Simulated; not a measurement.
The relaxed structure here is a generated cell of Nb: the first start was made by placing the elements on the sites of a structure type, and the end was not matched to a known phase here, so it may be hypothetical. Known forms of Nb include space group No. 229.

The end point of a relaxation of Nb. Space group Cmcm (No. 63), AFLOW prototype A_oC4_63_c (A20). Level of theory: PBEsol (plane waves to 420 eV, PAW, scalar-relativistic).

```cif
data_Nb4
_chemical_formula_sum 'Nb4'
_space_group_name_H-M_alt 'Cmcm'
_space_group_IT_number 63
_space_group_name_Hall '-C 2c 2'
_cell_length_a 2.62225
_cell_length_b 5.53413
_cell_length_c 4.94648
_cell_angle_alpha 90.000
_cell_angle_beta 90.000
_cell_angle_gamma 90.000
loop_
_atom_site_label
_atom_site_type_symbol
_atom_site_symmetry_multiplicity
_atom_site_Wyckoff_symbol
_atom_site_fract_x
_atom_site_fract_y
_atom_site_fract_z
_atom_site_occupancy
Nb1 Nb 4 c 0.00000 0.13510 0.25000 1
```
(The calculation used a cell of 2 atoms; values per cell refer to that cell.)

- Volume per atom = 17.95 Å³
- Band gap = zero (metallic)
- Density of states at the Fermi level = about 1.2 states/eV/atom (0.05 eV Fermi–Dirac broadening, 19×19×10 k-mesh)
- Shortest distances = Nb–Nb 2.62 Å
- k-mesh = 19×19×10

Band energies at high-symmetry points (eV from the Fermi level; labels of this space group; no spin-orbit coupling), from −5 eV up to 1.9 eV:

| point | energies |
|---|---|
| Γ | -3.92 -1.47 -1.31 0.50 0.67 1.25 |
| Y | -3.48 -2.75 -2.37 -1.41 -1.09 -0.54 |
| C0 | -3.21 -2.49 -2.10 -1.18 -0.22 0.61 1.53 |
| Σ0 | -3.21 -2.49 -2.10 -1.18 -0.22 0.61 1.53 |
| Z | -4.38 -4.38 -1.25 -1.25 -0.82 -0.82 |
| A0 | -2.72 -2.72 -1.41 -1.41 -0.75 -0.75 |
| E0 | -2.72 -2.72 -1.41 -1.41 -0.75 -0.75 |
| T | -3.97 -3.97 -2.46 -2.46 1.54 1.54 |

No spin polarisation in the result.

The run could not lose the symmetry of its start, so the end can be a saddle point.

It was reached from a disturbed copy of a P6/mmm (No. 191) cell (AFLOW prototype A_hP1_191_a (A_f, as in Sn)), against which it lies -0.44 eV/atom.
